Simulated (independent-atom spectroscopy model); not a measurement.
Model calculation of the angle-resolved photoelectron peak ratio of a uniform film on a substrate, with effective attenuation lengths from TPP-2M inelastic mean free paths (nominal band gaps) corrected for elastic scattering by the single-scattering albedo, Dirac-Hartree-Slater cross sections, magic-angle geometry in the dipole approximation. Angles are from the surface normal. Film Cr (6.45 g/cm³) on GaN (6.15 g/cm³), photon energy 9251.7 eV, peaks Cr 1s (film) and Ga 2s (substrate).

Attenuation lengths: 4.09 nm for the film peak in the film, 9.01 nm for the substrate peak in the film and 9.61 nm in the substrate.

Question: The model is R = R∞·[1 − exp(−d/(L_f cos θ))]/exp(−d/(L_s cos θ)), with L_f and L_s the lengths of the film and substrate peaks in the film, and R∞ = 4.357 the ratio of the two bulk signals. How thick is the film?

| emission angle (°) | film/substrate ratio |
| --- | --- |
| 0 | 0.520 |
| 10 | 0.528 |
| 20 | 0.553 |
| 30 | 0.600 |
| 40 | 0.677 |
| 45 | 0.734 |
| 50 | 0.807 |
| 55 | 0.903 |

Answer: d = 0.49 nm. At normal emission 1 − exp(−d/L_f) = 0.113 and exp(−d/L_s) = 0.947, which gives R ≈ 0.520.
